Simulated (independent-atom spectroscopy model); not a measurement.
## Ca₂BN₂Cl: microprobe k-ratios

Material: Ca₂BN₂Cl, density 2.466 g/cm³ (from a DFT-relaxed cell). k-ratios are calculated against notional pure-element standards by Monte Carlo with 8000 tracks; absorption is included, secondary fluorescence is not, and H to Be give no line. Absorption of lines under 1 keV comes from tables that are poor there, so their k-ratios are uncertain by tens of per cent; lines near an edge of the matrix are ill-defined too.

Beam 15 keV at normal incidence, take-off angle 40°.

| line | mass share (%) | k-ratio | k / mass fraction | escaping fraction | mean depth (nm) |
| --- | --- | --- | --- | --- | --- |
| Ca Kα | 51.9 | 0.483 | 0.93 | 0.93 | 630 |
| B Kα | 7.0 | 0.0386 | 0.55 | 0.14 | 800 |
| N Kα | 18.1 | 0.0184 | 0.10 | 0.05 | 780 |
| Cl Kα | 23.0 | 0.212 | 0.92 | 0.93 | 670 |

Run: 0.75 s of CPU time on 1 thread of Intel(R) Xeon(R) Processor @ 2.60GHz (shared host), peak memory 0.87 GiB. The time includes the standards where they had not yet been cached.
